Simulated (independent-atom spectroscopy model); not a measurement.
**Ion backscattering of Li₉Cr₅O₁₂**

Material: Li₉Cr₅O₁₂, density 3.616 g/cm³ (from a DFT-relaxed cell). Simulated ion backscattering from a thin film (Rutherford cross sections with L'Ecuyer screening, mean atomic weights, no energy loss or resonances); ideal resolution, and atoms about as light as the ion give no peak.

Conditions: 2 MeV ⁴He ions, scattering angle 170°.

```
energy (keV)  assignment  relative intensity  kinematic factor  cross section (b/sr)
         147          Li                 1.3            0.0733               0.00533
         725           O                23.8            0.3625                0.0741
        1472          Cr               100.0            0.7362                 0.746
```
